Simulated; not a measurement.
TiC (rock salt), relaxed with PBE (plane waves, PAW): a = b = c = 4.3326 Å, α = β = γ = 90.00°.

```
Item                  Result
--------------------  ------
ΔH_f (eV/atom)         -0.83
B₀ by P(V) fit (GPa)     250
```

Q: The same phase is relaxed and computed with PBEsol in the same code. What are the cell and these values now?

A: a = b = c = 4.293 Å, α = β = γ = 90.00°.

ΔH_f (eV/atom): -0.91
B₀ by P(V) fit (GPa): 267

All cells were relaxed under the symmetry of their starts (and spin orders); stability against distortions was not tested throughout. Rows with no word on spin ran without spin polarisation.

Potentials: the earlier of the program's two PAW sets. The files were generated under PBE; for other functionals the program regenerates the frozen cores, and for LDA and PBEsol the local potential too.

The program is a plane-wave DFT code.

Formation energies count from the lowest solids of the elements computed at the same level, not from gases.
